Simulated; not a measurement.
NbP in space group I4_1md (No. 109; Nb on 4a, P on 4a) at seven volumes, DFT-PBE with PAW potentials, shape and atoms relaxed at each. One row is withheld.

```tsv
V (Å³/atom)	P (GPa)
14.562	21.37
15.042	13.12
15.522	?
16.002	0.00
16.482	-5.17
16.962	-9.59
17.442	-13.35
```

Task: Fit the shown pressures and predict the withheld one.

Result: P = (3/2)B₀(x^(7/2) − x^(5/2))[1 + (3/4)(B′ − 4)(x − 1)] with x = (V₀/V)^(2/3). Least squares on the six rows gives V₀ = 16.002 Å³/atom, B₀ = 186 GPa, B′ = 4.21. At V = 15.522, x = 1.0205 and P = 6.04 GPa. The run itself gave 6.05 GPa.

The cell was relaxed with PBE under the symmetry of its start; of distortions, only those at the zone centre were tested. No spin polarisation was allowed.

Potentials: the later of the program's two PAW sets.
